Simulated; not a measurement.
Ca:
```xyz
1
Lattice="-2.2071 2.2071 2.1980 2.2071 -2.2071 2.1980 2.2071 2.2071 -2.1980" Properties=species:S:1:pos:R:3 pbc="T T T"
Ca     0.0000     0.0000     2.1980
```

Relaxed with r²SCAN+D4. Special points in fractions of this cell's reciprocal vectors: Γ (0.000, 0.000, 0.000); X (0.000, 0.000, 0.500); M (-0.500, 0.500, 0.500); Z (0.498, 0.498, -0.498); Z0 (-0.498, 0.502, 0.498); P (0.250, 0.250, 0.250); N (0.000, 0.500, 0.000).

Problem. List the band energies nearest the Fermi level at these points for plane-wave PAW r²SCAN+D4.

Solution. In eV from the Fermi level; about four levels below and three above (degenerate sets whole), none deeper than 8.9 eV; points with the same levels are listed once.

```
k        below                above
-  -----------  -------------------
Γ        -4.31       2.61 2.63 2.63
X  -0.87 -0.17       1.60 3.60 3.99
M            –  0.13 0.14 4.08 4.08
P            –       0.38 0.38 0.38
N  -0.86 -0.16       1.58 3.62 4.00
```

Space group I4/mmm (nearly bcc (W type)). The first step of the workflow began from a Materials Project structure, measured or hypothetical; the Crystallography Open Database files this formula in space group No. 229, but the cells were not matched. It is not the phase usual at ambient conditions (space group No. 225). The cell lies within 0.08 Å of space group Im-3m (bcc (W type)), so the lower symmetry may be a remainder of the relaxation. Symmetry was held in the r²SCAN+D4 relaxation; its stability against distortions is not shown here. The pairwise dispersion correction was not fitted to metals.

Potentials: the later of the program's two PAW sets.
